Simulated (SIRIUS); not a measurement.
Worked example: self-consistent single point of WS2 (R3m, 3 atoms in the cell; from Materials Project mp-9813) in SIRIUS.

Level of theory: LDA (PW92), FP-LAPW (LAPW with two local orbitals a valence shell; core below -3 Ha), all-electron full potential with ZORA scalar-relativistic valence and Dirac core in SIRIUS.

```
WS2
1.0
    1.59244     0.91939     6.48980
   -1.59244     0.91939     6.48980
    0.00000    -1.83879     6.48980
W S
1 2
Direct
  0.00067   0.00067   0.00067
  0.41411   0.41411   0.41411
  0.25392   0.25392   0.25392
```

Reference input (self-consistent single point, DFT, LDA (PW92), FP-LAPW (LAPW with two local orbitals a valence shell; core below -3 Ha), all-electron full potential with ZORA scalar-relativistic valence and Dirac core): parameters.ngridk = 12 12 12; basis = LAPW with two local orbitals a valence shell, core below -3 Ha; unit_cell.atom_type_rmt = {W: 2.36, S: 2.04} bohr; parameters.xc_functionals = [XC_LDA_X, XC_LDA_C_PW]; parameters.aw_cutoff = 7; parameters.pw_cutoff = 20 1/bohr; parameters.smearing = fermi_dirac; parameters.smearing_width = 0.000367493 Ha; parameters.electronic_structure_method = full_potential_lapwlo; parameters.lmax_apw = 8; parameters.lmax_rho = 8; parameters.lmax_pot = 8. This run's input differs from it in these lines:

```diff
@@ -20,3 +20,3 @@
     "auto_rmt": 0,
-    "ngridk": [12, 12, 12],
+    "ngridk": [3, 3, 3],
     "smearing": "fermi_dirac",
```

The program printed (abridged):

```
[find] density tolerance         : 1e-06
[find] total energy tolerance    : 1e-07
[find] iter_solver_tol (initial) : 0.01
[find] iter_solver_tol (target)  : 1e-13
[find] num_dft_iter              : 100
Charges and magnetic moments
--------------------------------------------------------------------------------
atom      charge    core leakage
--------------------------------------------------------------------------------
   0   71.824127    0.000000e+00
   1   13.951623    0.000000e+00
   2   13.951811    0.000000e+00

total core leakage    : 0.00000000e+00
interstitial charge   : 6.272440
total charge          : 106.000000
   [... lines left out ...]
[find]    2   14.078621    2.082019e-04
[find] total core leakage    : 4.19567020e-04
[find] interstitial charge   : 6.287382
[find] total charge          : 105.999579
[find] Energy
[find] smearing (-TS)                 :       0.00000000
[find] Total energy                   :  -16952.83909213 (Ha),  -33905.67818427 (Ry)
[find] Free energy (E-TS)             :  -16952.83909213 (Ha),  -33905.67818427 (Ry)
[find] band gap (eV)                  :       1.39611723
[find] Efermi                         :       0.28018038
[find] iteration : 13, RMS (target) : 7.1096e-07 (1.0000e-06) , energy difference (target) : -9.5424e-09 (1.0000e-07)
[find] converged after 14 SCF iterations!
Warning in function "check_num_electrons" at src/density/density.cpp:1179
wrong number of electrons
  obtained value : 106
  target value : 106
  difference : 0.00042145
  total core leakage : 0.000419567
    atom class : 0, core leakage : 3.16779e-06
    atom class : 1, core leakage : 0.000208197
    atom class : 2, core leakage : 0.000208202
[find] Charges and magnetic moments
[find] atom      charge    core leakage
[find]    0   71.555302    3.167794e-06
[find]    1   14.078273    2.081974e-04
[find]    2   14.078621    2.082019e-04
[find] total core leakage    : 4.19567020e-04
[find] interstitial charge   : 6.287382
[find] total charge          : 105.999579
[find] Energy
[find] smearing (-TS)                 :       0.00000000
   [... lines left out ...]
[find] Free energy (E-TS)             :  -16952.83909213 (Ha),  -33905.67818427 (Ry)
   [... lines left out ...]
[find] band gap (eV)                  :       1.39611723
[find] Efermi                         :       0.28018038
[ground_state] ==== total Forces in Ha/bohr =====
[ground_state] atom:    0, force:       0.0000000     -0.0000000      0.0000744
[ground_state] atom:    1, force:       0.0000000      0.0000000     -0.0098708
[ground_state] atom:    2, force:      -0.0000000     -0.0000000      0.0097962
```

The run converged in 14 iterations. Against the reference run the free energy rises by 10.9 meV/atom and the largest force goes from 0.292 to 0.508 eV/Å.

Spin-orbit coupling is left out, which matters for bands and gaps with elements this heavy. This run is one point of a test of settings, so its values need not be converged; read them against the reference run alone. The structure comes from a collection of computed structures, made at another level of theory; the collection holds predicted forms beside known ones. Values depend on the basis (sphere radii, cutoffs, local orbitals), which need not be converged.

Cost on one core: about 90 core-seconds (a rough figure).

The gap that the log prints is read on the run's mesh, which can miss the band edges or a crossing.
